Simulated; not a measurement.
**FrGdS2 (space group R-3m, from a cell of CsGdS2): a workflow**

The computed numbers are results of PBEsol, scalar-relativistic (collinear spin) in a plane-wave PAW code at 600 eV, Γ-centred 6×6×6 mesh, 0.05 eV Gaussian smearing. The datasets are the program's generated set soft_2.

The structure was built from a prototype; whether the compound forms in it isn't claimed.

The first cell:

```xyz
4
Lattice="2.2537 1.3011 8.7728 -2.2537 1.3011 8.7728 0.0000 -2.6023 8.7728" Properties=species:S:1:pos:R:3 pbc="T T T"
Fr    0.0000    0.0000    0.0000
Gd    0.0000    0.0000   13.1592
S     0.0000    0.0000    6.1480
S     0.0000    0.0000   20.1705
```

Starting moments (μB, in the order of the atoms): 0.0, 7.0, 0.0, 0.0.

The first steps of the search for zero pressure:

```
run   level  k-mesh                                   kind  V (Å³/atom)  P (GPa)  gap on the mesh (eV)  largest moment (μB)
  1  PBEsol   6×6×6                             fixed cell        38.59     -8.3                  0.77                 6.91
  2  PBEsol   6×6×6  shape and atoms relaxed, volume fixed        38.59     -6.3                  1.36                 6.90
```

(1) At which volume does PBEsol reach zero pressure?

Answer:

(1) 29.32 Å³/atom, about 24.0 % under the start.

The steps that followed:

```
run   level  k-mesh                                   kind  V (Å³/atom)  P (GPa)  E − E(final) (meV/atom)  gap on the mesh (eV)  largest moment (μB)
  3  PBEsol   6×6×6  shape and atoms relaxed, volume fixed        36.96     -5.9                        –                  1.43                 6.90
  4  PBEsol   6×6×6  shape and atoms relaxed, volume fixed        35.12     -5.2                        –                  1.51                 6.90
  5  PBEsol   6×6×6  shape and atoms relaxed, volume fixed        33.36     -4.2                        –                  1.60                 6.90
  6  PBEsol   6×6×6  shape and atoms relaxed, volume fixed        31.69     -2.9                        –                  1.68                 6.90
  7  PBEsol   6×6×6  shape and atoms relaxed, volume fixed        30.11     -1.1                        –                  1.76                 6.89
  8  PBEsol   6×6×6  shape and atoms relaxed, volume fixed        29.32      0.0                        –                  1.71                 6.89
  9  PBEsol   6×6×6  shape and atoms relaxed, volume fixed        29.32      0.0                      0.0                  1.71                 6.89
```

The cell is relaxed to zero pressure at this level.

The final structure (symmetry read at 0.01 Å). The structure is trigonal, space group R-3m (No. 166). Conventional cell: a = 4.096 Å, b = 4.096 Å, c = 24.214 Å, α = 90.00°, β = 90.00°, γ = 120.00°. Fr (site symmetry -3m) has 6 S at 3.50 Å as nearest neighbours. Around Gd (site symmetry -3m) lie 6 S at 2.78 Å. S (site symmetry 3m) is surrounded by 3 Gd at 2.78 Å. (Shells end 15 % past the nearest neighbour.)

```json
{"atom": "Fr", "site": "3a", "symmetry": "-3m", "x": "0.0000", "y": "0.0000", "z": "0.0000"}
{"atom": "Gd", "site": "3b", "symmetry": "-3m", "x": "0.6667", "y": "0.3333", "z": "0.8333"}
{"atom": "S", "site": "6c", "symmetry": "3m", "x": "0.3333", "y": "0.6667", "z": "0.8933"}
```

At the final geometry the gap, band path included, is 1.71 eV and the site spin moments are Gd 6.89 μB. The equation of state gives B0 = 44 GPa and B0′ = 4.5. Against the elements' standard states, run alike and uncorrected, the formation energy is -1.84 eV/atom. The runs in the table took roughly 6 core-minutes.

**Reading the result.**

Shannon's ionic radii give a check on the bond lengths: Fr⁺ with 6 neighbours 1.80 Å + S²⁻ 1.84 Å = 3.64 Å against a computed mean of 3.50 Å; Gd³⁺ with 6 neighbours 0.94 Å + S²⁻ 1.84 Å = 2.78 Å against a computed mean of 2.78 Å. 

Semilocal functionals without a U place occupied f levels too high and empty ones too low, so gaps that touch them come out too small. For elements this heavy, spin–orbit coupling would shift levels and gaps; it isn't included here. The run wasn't fully tested for a lower electronic state. Site moments are of spin, integrated over atomic spheres. Only parallel moments were tried, so the real magnetic order may be another.
